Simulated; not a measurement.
Given:

Starting cell, Bi2Se3 (Bi2Te3 type, space group R-3m):

```yaml
crystal:
  lattice:
    - [2.07216, 1.19636, 9.48267]
    - [-2.07216, 1.19636, 9.48267]
    - [0.00000, -2.39272, 9.48267]
  atoms:
    - { symbol: Bi, position: [0.40087, 0.40087, 0.40087] }
    - { symbol: Bi, position: [0.59913, 0.59913, 0.59913] }
    - { symbol: Se, position: [0.00000, 0.00000, 0.00000] }
    - { symbol: Se, position: [0.21052, 0.21052, 0.21052] }
    - { symbol: Se, position: [0.78948, 0.78948, 0.78948] }
```

Two-dimensional scan of atom 4 (Se, nearest neighbour Bi at 2.863 Å; its periodic images, 4.1 Å or more away, move with it): u runs along (1.000, 0.000, 0.000), v along (0.000, 1.000, 0.000) (Cartesian). Cell and other atoms are fixed.

Computed with PBE-D3(BJ) (plane waves to 420 eV, PAW, scalar-relativistic). k mesh 8×8×8 (Γ-centred), Fermi-Dirac smearing 0.05 eV. The energy includes the smearing's −TS. Bi2Se3 was relaxed with its symmetry unable to fall. Spin-orbit coupling is left out, though Bi is heavy. The zero of ΔE is the undisplaced structure. Axes are in Å.

The scan covers u from -0.720 to 0.720 Å in 5 points and v from -0.720 to 0.720 Å in 5 points.

**Question.** Is the undisplaced position a minimum, a maximum or a saddle of this map?

**Answer.** A minimum.

**Question.** What are the two principal curvatures of the energy at the centre?

**Answer.** 3.9 eV/Å², isotropic.

(A displaced cell: forces are minus the slopes of the energy, force constants its curvatures, and phonons follow from these.)
